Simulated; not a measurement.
Formation energies at 0 K from the unnamed program at the r²SCAN level (PAW), against the elements in the same set-up, with no fitted corrections:

```
phase                                    ΔH_f (eV/atom)
---------------------------------------  --------------
YPt2, cubic Laves (MgCu2 type)                   -1.188
Y2Pt, Pnma (Y on 4c, Y on 4c, Pt on 4c)          -1.027
YPt3, Cu3Au type                                 -1.071
```

Task: Is YPt3, Cu3Au type stable against these phases and the elements?

Result: The lowest competing mixture is 0.75 YPt2 + 0.25 Pt (fractions of atoms) at -0.891 eV/atom, so it lies 180 meV/atom below it and is stable within this set. The full set behind this holds at least three quarters of the ordered compounds of these elements in the selection from the Crystallography Open Database that was checked; others could change the result.

Standing as an ambient phase not checked: YPt3, Cu3Au type; YPt2, cubic Laves (MgCu2 type); Y2Pt, Pnma (Y on 4c, Y on 4c, Pt on 4c). All cells were relaxed under the symmetry of their starts (and spin orders); stability against distortions was not tested throughout. Rows with no word on spin ran without spin polarisation. Spin–orbit coupling is left out wherever it is not named.

Potentials: the later of the program's two PAW sets.

Formation energies count from the lowest solids of the elements computed at the same level, not from gases.
